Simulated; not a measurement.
**From formation energies to a reaction energy: Ti3WC4**

Method: DFT PBE, scalar-relativistic, plane waves, PAW. Settings: cutoff 420 eV, Γ-centred meshes spaced at most about 0.3 Å⁻¹, and about 0.25 Å⁻¹ or finer for metals (2π included), Gaussian smearing. No spin polarisation.

Formation energies are uncorrected and refer to the elements' standard structures at the same level.

Temperature and zero-point effects are left out. These runs have no spin–orbit coupling, which can matter for W. The reference form of C is held partly by dispersion forces, which this level lacks.

A trial structure of Ti3WC4 (reached from: Ti and W ordered on tungsten carbide sites; relaxed: space group P-6m2 (No. 187), a = 2.994 Å, c = 11.034 Å) has a formation energy of -0.142 eV/atom. At its composition the lowest mixture among the elements and 8 reference phases computed alike (others may be missing) consists of these:

```tsv
phase	source	ΔE_f (eV/atom)
TiC (Fm-3m)	textbook type	-0.831
WC (P-6m2)	Materials Project	-0.145
```

Question: Write the balanced decomposition and find its energy per atom, per formula unit and per mole of formula units.

Answer: Balancing Ti, W and C gives Ti3WC4 → 3 TiC + WC. The left side holds 8 atoms, and the products take 6/8 (TiC) and 2/8 (WC) of them. The mixture therefore lies at 6/8 × (-0.831) + 2/8 × (-0.145) = -0.660 eV/atom. The reaction energy is -0.660 − (-0.142) = -0.518 eV/atom. Times 8 atoms that is -4.144 eV per Ti3WC4, and times 96.485 it is -400 kJ per mole of Ti3WC4. Decomposition is downhill, so the trial structure is unstable against this mixture.
